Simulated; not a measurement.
Question: Each is relaxed and computed with PBEsol (plane waves, PAW). Which is the only metal?
(A) SiC, P6_222 (Si on 3d, C on 3c)
(B) SiBi2O5, Cmc2_1 (Pearson symbol oS32)
(C) SiNi2, Pnma (Si on 4c, Ni on 4c, Ni on 4c)
(D) NiCl2, R-3m (Ni on 3a, Cl on 6c)

Answer: C, SiNi2, Pnma (Si on 4c, Ni on 4c, Ni on 4c). SiNi2: metal; SiC: gap 0.77 eV (indirect); NiCl2: gap 0.87 eV (indirect); SiBi2O5: gap 2.70 eV. Spin orders computed, not proven ground states: NiCl2, R-3m (Ni on 3a, Cl on 6c) ferromagnetic. Typed or built starts, not in the databases checked: SiC, P6_222 (Si on 3d, C on 3c). Not the usual ambient phase: SiC, P6_222 (Si on 3d, C on 3c). Standing as an ambient phase not checked: NiCl2, R-3m (Ni on 3a, Cl on 6c); SiBi2O5, Cmc2_1 (Pearson symbol oS32). Weakly bound layers, chains or molecules computed without a dispersion correction, so cells and soft constants are ill determined: NiCl2, R-3m (Ni on 3a, Cl on 6c). All cells were relaxed under the symmetry of their starts (and spin orders); stability against distortions was not tested throughout. Rows with no word on spin ran without spin polarisation. Spin–orbit coupling is left out wherever it is not named.

Potentials: the later of the program's two PAW sets.
